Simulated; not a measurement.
# Computed properties of LaLuO3

LaLuO3:
```
LaLuO3
1.0
    4.19302     0.00000     0.00000
    0.00000     4.19302     0.00000
    0.00000     0.00000     4.19302
La Lu O
1 1 3
Cartesian
  0.00000   0.00000   0.00000
  2.09651   2.09651   2.09651
  0.00000   2.09651   2.09651
  2.09651   2.09651   0.00000
  2.09651   0.00000   2.09651
```

Space group Pm-3m (No. 221), cubic perovskite; conventional cell a = b = c = 4.1930 Å, α = β = γ = 90.00°.

Method: plane-wave PAW PBEsol. Geometry: relaxed at this level of theory. Other levels are named where they apply.

### Cell and energy

```
Quantity                                                      Result
-----------------------------------------------------  -------------
Volume per atom                                             14.74 Å³
Density                                                   8.15 g/cm³
Formation energy from the elements (no fitted shifts)  -3.11 eV/atom
```

### Electronic structure

```
Item                                                                                                                          Result
-------------------------------------------------------------------------  ---------------------------------------------------------
Band gap                                                                                                            1.43 eV (direct)
Valence-band maximum                                                                                                            at Γ
Conduction-band minimum                                                                                                         at Γ
Electron effective mass, band 1 of 2 at the edge                             1.3 along [100], 1.1 along [110], 0.99 along [111] (mₑ)
Electron effective mass, band 2 of 2 at the edge                           0.80 along [100], 0.89 along [110], 0.99 along [111] (mₑ)
Electron effective mass with spin–orbit coupling, band 1 of 2 at the edge    1.3 along [100], 1.1 along [110], 0.99 along [111] (mₑ)
Electron effective mass with spin–orbit coupling, band 2 of 2 at the edge  0.80 along [100], 0.88 along [110], 0.98 along [111] (mₑ)
Hole effective mass, band 1 of 3 at the edge                                  3.2 along [100], 3.2 along [110], 1.0 along [111] (mₑ)
Hole effective mass, band 2 of 3 at the edge                                 3.2 along [100], 0.75 along [110], 1.0 along [111] (mₑ)
Hole effective mass, band 3 of 3 at the edge                               0.32 along [100], 0.49 along [110], 0.58 along [111] (mₑ)
Hole effective mass with spin–orbit coupling                                                                      1.2 mₑ (isotropic)
HSE06 gap on the PBEsol cell                                                                                                 3.13 eV
Gap with spin–orbit coupling                                                                                                 1.18 eV
```

### Mechanics

```
Property                                                                      Result
--------------------------------------------  --------------------------------------
Bulk modulus (Birch–Murnaghan fit)                                           150 GPa
Pressure derivative B′                                                           4.4
Elastic constants (relaxed ions, GPa)              C11 = 347, C12 = 51.3, C44 = 49.0
Mechanical stability                          stable (all eigenvalues of C positive)
Hill bulk and shear moduli                                          150 and 77.8 GPa
Young's modulus                                                              199 GPa
Poisson's ratio                                                                 0.28
Debye temperature from the elastic constants                                   418 K
```

### Dielectric response

```
Property                                                         Result
----------------------------------------  -----------------------------
Electronic dielectric constant ε∞ (DFPT)                           5.92
Born charges (a third of the trace)       La +4.62, Lu +3.74, O -2.79 e
```

### Phonons

```
Property                                                                      Result
--------------------------------------------------  --------------------------------
Highest zone-centre frequency (without LO–TO term)                         648 cm^-1
Zone-centre stability                               unstable, softest mode 225i cm⁻¹
Dynamical stability on the path                          unstable, down to 306i cm⁻¹
```

The cell is a constructed one: a structure type filled with these elements; neither database checked (COD, Materials Project) lists it. Its standing as an ambient phase is unchecked. The cell was relaxed with PBEsol under the symmetry of its start. The references are the lowest solids computed at this level, not always the standard phases (solids in place of the gases). Scalar-relativistic: spin–orbit coupling is off unless named, which matters more the heavier the elements.

Potentials: the earlier of the program's two PAW sets. The files were generated under PBE; for other functionals the program regenerates the frozen cores, and for LDA and PBEsol the local potential too.
